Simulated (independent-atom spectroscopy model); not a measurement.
Calculated for a thin film: kinematic factor at the mean atomic weight, Rutherford cross section in the laboratory frame with L'Ecuyer screening, area = atoms × cross section. Energy loss, isotope splitting and nuclear resonances are left out, resolution is ideal, and atoms about as light as the ion give no peak. Conditions: 1.5 MeV ⁴He ions, scattering angle 120°.

Q: Which composition gives this spectrum?

| energy (keV) | relative intensity |
| --- | --- |
| 1393 | 100.0 |
| 1408 | 44.0 |

In this model the signal per atom, relative to the largest, is 0.757 for the peak at 1393, 1.00 for the peak at 1408.

A. Dy₃Os₂
B. Dy₃Os
C. DyOs₂
D. Dy₂Os

A: B. Assignments: 1393 Dy, 1408 Os. Intensity over signal per atom gives Dy 100.0/0.757 ≈ 130, Os 44.0/1.00 ≈ 44, in the ratio 3 : 1.
